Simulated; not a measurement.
**What moves the field gradients of SnC2S2N2?**

Cell of run 1: a COD entry, atoms as given.

```yaml
crystal:
  lattice:
    - [4.87920, 0.00000, 0.00000]
    - [-0.31894, 5.66042, 0.00000]
    - [-1.29691, -1.90906, 9.91955]
  atoms:
    - { symbol: Sn, position: [0.67838, 0.18264, 0.24364] }
    - { symbol: Sn, position: [0.32162, 0.81736, 0.75636] }
    - { symbol: C, position: [0.31610, 0.59800, 0.12839] }
    - { symbol: C, position: [0.68390, 0.40200, 0.87161] }
    - { symbol: C, position: [0.30030, 0.24940, 0.49937] }
    - { symbol: C, position: [0.69970, 0.75060, 0.50063] }
    - { symbol: S, position: [0.23741, 0.86145, 0.09592] }
    - { symbol: S, position: [0.76259, 0.13855, 0.90408] }
    - { symbol: S, position: [0.12090, 0.28320, 0.62518] }
    - { symbol: S, position: [0.87910, 0.71680, 0.37482] }
    - { symbol: N, position: [0.36270, 0.40930, 0.15043] }
    - { symbol: N, position: [0.63730, 0.59070, 0.84957] }
    - { symbol: N, position: [0.42080, 0.22290, 0.40715] }
    - { symbol: N, position: [0.57920, 0.77710, 0.59285] }
```

Atom numbers follow the list; atoms alike are taken as one site, whose name carries the number of the first.

Relaxed positions (PBE, cell held):

```
CELL_PARAMETERS angstrom
4.87920 0.00000 0.00000
-0.31894 5.66042 0.00000
-1.29691 -1.90906 9.91955
ATOMIC_POSITIONS crystal
Sn 0.67728 0.19119 0.24303
Sn 0.32272 0.80881 0.75697
C 0.31035 0.60183 0.12534
C 0.68965 0.39817 0.87466
C 0.29902 0.24955 0.50253
C 0.70098 0.75045 0.49747
S 0.23568 0.86416 0.09341
S 0.76432 0.13584 0.90659
S 0.12397 0.28094 0.62908
S 0.87603 0.71906 0.37092
N 0.35396 0.40881 0.14745
N 0.64604 0.59119 0.85255
N 0.41761 0.22334 0.40751
N 0.58239 0.77666 0.59249
```

All runs are DFT with the program (plane waves and PAW, scalar-relativistic unless spin–orbit coupling is named, Γ-centred meshes, Fermi–Dirac smearing where given) in this cell.

Run 1: PBE, atoms as given; 420 eV, 6×5×3 k-points, smearing 0.02 eV.
Run 2: PBE, atoms relaxed; 420 eV, 6×5×3 k-points, smearing 0.02 eV.
Run 3: r2SCAN, at the relaxed atoms; 500 eV, 6×5×3 k-points, smearing 0.02 eV.

| run | Sn V_zz (η) | S7 V_zz (η) | S9 V_zz (η) |
| --- | --- | --- | --- |
| 1 | -14.66 (0.17) | 20.6 (0.39) | 20.1 (0.25) |

The results of the other runs, out of order. V_zz in 10²¹ V/m²; 3 of the 7 sets of like atoms are followed.

| result | Sn V_zz (η) | S7 V_zz (η) | S9 V_zz (η) |
| --- | --- | --- | --- |
| A | -14.66 (0.13) | 20.0 (0.37) | 19.83 (0.25) |
| B | -13.59 (0.16) | 19.63 (0.38) | 19.39 (0.28) |

Task: Which result belongs to which run?

Result: A is run 3, B is run 2. Taken one at a time, the positions of the atoms (as given or relaxed) move the tensors on these sites by up to 1.48 (largest principal value of the change, on Sn), the functional (r2SCAN with its higher cutoff) by 1.16 (Sn).

Without spin–orbit coupling (the program notes it for Sn) the gradients can shift by some per cent, and by up to a factor of two, as the program warns. With these PAW files V_zz is typically within 2 to 3 % of all-electron values, but misses above 10 % occur on Sn. In runs 1, 3 the atoms aren't at the calculated equilibrium (largest force 2.3, 0.71 eV/Å).

Time and hardware: 3 timed runs behind this (inputs of 14 atoms) took 54 s to 3.7 min of wall time each, on one thread of Arm Neoverse V2. Launch command: `dft run input.yaml --threads 1 --pin off --max-ram 3072MiB --backend cpu --events-out ev --progress --plain --runs-dir out`. The hosts were shared with other jobs. The program was a development build.
